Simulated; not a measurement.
An input:

Input:
```yaml
crystal:
  lattice:
    - [3.8706543934, 0.0, 0.0]
    - [-1.9353271967, 3.3520850339, 0.0]
    - [0.0, 0.0, 4.9227616264]
  atoms:
    - { symbol: Si, position: [0.6666666667, 0.3333333333, 0.25] }
    - { symbol: Si, position: [0.3333333333, 0.6666666667, 0.75] }
    - { symbol: Ni, position: [0.3333333333, 0.6666666667, 0.25] }
    - { symbol: Ni, position: [0.6666666667, 0.3333333333, 0.75] }
    - { symbol: Ni, position: [0.0, 0.0, 0.5] }
    - { symbol: Ni, position: [0.0, 0.0, 0.0] }
kpoints:
  mp_grid: { grid: [12, 12, 8] }
hamiltonian:
  xc: r2scan
  pseudopotentials: { kind: paw }
scf:
  occupations: { method: gaussian, width: 0.05 }
relax:
  f_tol: 0.01
  max_steps: 60
  cell: { stress_tol: 0.03 }
output: { eigenvalues: true }
```

How many symmetry operations and irreducible k-points will the run report?

24 operations, 95 of 1152 k-points.

With a cutoff of 500 eV, how many plane waves at Γ?

1595.

It took about 60 core-seconds (a rough figure) on shared server cores.

Space group P6_3/mmc. The workflow started from a Materials Project entry (that database holds measured and hypothetical structures alike); the Crystallography Open Database files this formula in space group No. 194, but the cells were not matched. Its standing as an ambient phase is unchecked. The cell was relaxed with r²SCAN under the symmetry of its start; its stability against distortions is not shown here. No spin polarisation was allowed.

Potentials: the later of the program's two PAW sets.

The program is a plane-wave DFT code.
